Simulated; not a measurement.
BeSe:
```cif
data_Be4Se4
_chemical_formula_sum 'Se4 Be4'
_space_group_name_H-M_alt 'F-43m'
_space_group_IT_number 216
_space_group_name_Hall 'F -4 2 3'
_cell_length_a 5.12891
_cell_length_b 5.12891
_cell_length_c 5.12891
_cell_angle_alpha 90.000
_cell_angle_beta 90.000
_cell_angle_gamma 90.000
loop_
_atom_site_label
_atom_site_type_symbol
_atom_site_symmetry_multiplicity
_atom_site_Wyckoff_symbol
_atom_site_fract_x
_atom_site_fract_y
_atom_site_fract_z
_atom_site_occupancy
Se1 Se 4 c 0.25000 0.25000 0.25000 1
Be1 Be 4 a 0.00000 0.00000 0.00000 1
```
(The calculation used a cell of 2 atoms; values per cell refer to that cell.)

This is the PBEsol-relaxed structure.

**Question.** All from plane-wave PAW PBEsol, unless another level is named. Estimate the electronic dielectric constant ε∞ (DFPT).

**Answer.** 6.11.

**Question.** And the Born charges (a third of the trace)?

**Answer.** Se -1.53, Be +1.53 e.

**Question.** Next, the largest static χ(2) component?

**Answer.** 4.8 pm/V.

Symmetry was held in the PBEsol relaxation. Scalar-relativistic: spin–orbit coupling is off unless named, which matters more the heavier the elements.

Potentials: the later of the program's two PAW sets.
